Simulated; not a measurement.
A starting guess for PtC:

```yaml
crystal:
  lattice:
    - [0.00000, 2.37500, 2.37500]
    - [2.37500, 0.00000, 2.37500]
    - [2.37500, 2.37500, 0.00000]
  atoms:
    - { symbol: Pt, position: [0.00000, 0.00000, 0.00000] }
    - { symbol: C, position: [0.25000, 0.25000, 0.25000] }
```

**Question.** What pressure does plane-wave PAW PBE find here?

**Answer.** -4.6 GPa.

**Question.** Cell and atoms are relaxed under the start's symmetry. What changes?

**Answer.** The volume shrinks by 2.1 % and the energy changes by -4 meV/atom; space group F-43m. Structure at the end of this first relaxation, on a coarse k-mesh:
```yaml
crystal:
  lattice:
    - [0.00000, 2.35790, 2.35790]
    - [2.35790, 0.00000, 2.35790]
    - [2.35790, 2.35790, 0.00000]
  atoms:
    - { symbol: Pt, position: [0.00000, 0.00000, 0.00000] }
    - { symbol: C, position: [0.25000, 0.25000, 0.25000] }
```

The start of the workflow was typed in or built on a structure type; neither database checked (COD, Materials Project) lists it. Its standing as an ambient phase is unchecked. Symmetry was held in the PBE relaxation; its stability against distortions is not shown here. The run is not spin-polarised. Its formation energy is positive at this level, so the cell may be metastable or incomplete. Scalar-relativistic: spin–orbit coupling is off unless named, which matters more the heavier the elements.

Potentials: the later of the program's two PAW sets.
